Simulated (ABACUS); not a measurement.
A self-consistent single point of Si2W (I4/mmm, 6 atoms in the cell; from Materials Project mp-1620, changed as shown).

```yaml
crystal:
  lattice:
    - [3.34001, 0.00000, 0.00000]
    - [0.00000, 3.34001, 0.00000]
    - [0.00000, 0.00000, 8.10612]
  atoms:
    - { symbol: Si, position: [0.00000, 0.00000, 0.33499] }
    - { symbol: Si, position: [0.50000, 0.50000, 0.16501] }
    - { symbol: Si, position: [0.50000, 0.50000, 0.83499] }
    - { symbol: Si, position: [0.00000, 0.00000, 0.66501] }
    - { symbol: W, position: [0.00000, 0.00000, 0.00000] }
    - { symbol: W, position: [0.50000, 0.50000, 0.50000] }
```

All values come from this method and carry its errors: ABACUS 3.10.1 with LDA (PW92), numerical atomic orbitals DZP (confined pseudo-atomic orbitals with Gaussian additions; energy shift 0.003 Ry), PseudoDojo 0.4 standard norm-conserving LDA (tails mended) pseudopotentials.

ABACUS settings:

- basis = DZP numerical atomic orbitals, energy shift 0.003 Ry
- KPT = Gamma 12 12 4 0 0 0
- basis_type = lcao
- dft_functional = PWLDA
- ecutwfc = 100 Ry
- smearing_method = fd
- smearing_sigma = 0.00734986 Ry
- potentials = PseudoDojo 0.4 standard norm-conserving LDA (tails mended)
- symmetry = 1
- symmetry_prec = 1e-05
- ks_solver = scalapack_gvx
- scf_nmax = 100
- scf_thr = 1.0e-07
- mixing_type = pulay
- mixing_beta = 0.7

**Question.** Estimate, at this level of theory: pressure and largest force (vector length).

**Answer.** The run gave:

Pressure: -23.89 GPa
Largest force (vector length): 0.226 eV/Å

For comparison: a first run was changed to give this one (lattice scaled by 1.02), and from it to this one the free energy goes up by 108 meV/atom, the pressure goes from -15.28 to -23.89 GPa and the largest force goes from 0.105 to 0.226 eV/Å.

The atom-centred basis is finite, which shifts total energies, pressures and forces against plane waves. The structure comes from a collection of computed structures, made at another level of theory; the collection holds predicted forms beside known ones. Its lattice was then scaled. At this pressure the cell is far from its equilibrium volume at this level.

Cost on one core: around 30 core-seconds (rough).

The atomic orbitals were generated for these runs; they are not ABACUS's published sets and were checked against plane waves on a few crystals only.

“Tails mended”: in these copies of the files the far tail of each local potential was reset to the Coulomb form.
